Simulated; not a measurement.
HgTe:
```xyz
6
Lattice="4.7402 0.0000 0.0000 -2.3701 4.1051 0.0000 0.0000 0.0000 10.4029" Properties=species:S:1:pos:R:3 pbc="T T T"
Hg     1.6228     2.8108     0.0000
Hg     1.4946     0.0000     6.9353
Hg    -0.7473     1.2944     3.4676
Te     1.2127     2.1004     5.2014
Te     2.3149     0.0000     1.7338
Te    -1.1575     2.0048     8.6691
```

Relaxed with PBE. Special points in fractions of this cell's reciprocal vectors: Γ (0.000, 0.000, 0.000); M (0.500, 0.000, 0.000); K (0.333, 0.333, 0.000); A (0.000, 0.000, 0.500); L (0.500, 0.000, 0.500); H (0.333, 0.333, 0.500).

Problem. List the band energies nearest the valence-band maximum at these points for DFT-PBE with PAW potentials.

Solution. In eV from the valence-band maximum; about four levels below and three above (degenerate sets whole), none deeper than 8.9 eV; points with the same levels are listed once.

| k | below | above |
|---|---|---|
| Γ | -1.21 -1.21 -0.19 -0.19 -0.13 | 0.63 2.13 2.13 |
| M | -1.92 -1.23 -1.00 -0.81 | 0.89 1.62 1.83 |
| K | -2.50 -2.50 -1.23 -0.90 -0.90 | 0.95 1.68 1.68 |
| A | -1.26 -1.26 -1.26 -0.28 -0.28 0.00 | 1.43 1.43 2.17 |
| L | -1.94 -1.83 -0.99 -0.69 | 1.06 1.65 2.46 |
| H | -2.10 -2.10 -1.87 -0.81 | 1.81 2.18 2.18 |

Space group P3_221. The first step of the workflow began from a Materials Project structure, measured or hypothetical; the Crystallography Open Database copy checked does not list it. It is not the phase usual at ambient conditions (space group No. 216). The PBE relaxation kept the symmetry of its start; its stability against distortions is not shown here. Scalar-relativistic: spin–orbit coupling is off unless named, which matters more the heavier the elements.

Potentials: the later of the program's two PAW sets.
